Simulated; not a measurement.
GeS:
Space group Pnma (No. 62); a = 10.193 Å, b = 3.642 Å, c = 4.090 Å, α = β = γ = 90.00°

```json
[
 {"atom": "Ge", "site": "4c", "symmetry": ".m.", "x": "0.1187", "y": "0.2500", "z": "0.1188"},
 {"atom": "S", "site": "4c", "symmetry": ".m.", "x": "0.3529", "y": "0.2500", "z": "0.0066"}
]
```

Relaxed at zero pressure with the unnamed program at the LDA level (PAW).

**Question.** The volume is lowered by 3 % and shape and atoms relax at that volume. What pressure results, and how do the axes share the change?

**Answer.** 1.5 GPa; a -1.0 %, b -0.3 %, c -1.8 %; the energy rises by 3 meV/atom.

**Question.** The gap sampled on the k-mesh is 0.73 eV before. And after?

**Answer.** 0.59 eV.

**Question.** Give the new structure.

**Answer.** 
Space group Pnma (No. 62); a = 10.089 Å, b = 3.633 Å, c = 4.019 Å, α = 90.00°, β = 90.00°, γ = 90.00°

```json
[
 {"atom": "Ge", "site": "4c", "symmetry": ".m.", "x": "0.1173", "y": "0.2500", "z": "0.1142"},
 {"atom": "S", "site": "4c", "symmetry": ".m.", "x": "0.3539", "y": "0.2500", "z": "0.0083"}
]
```

The phase is kept; no other phase was compared at this pressure.

The LDA relaxation kept the symmetry of its start. A crystal of weakly bound layers computed without a dispersion correction: the cell and the soft elastic constants depend strongly on that. Scalar-relativistic: spin–orbit coupling is off unless named, which matters more the heavier the elements.

Potentials: the later of the program's two PAW sets.
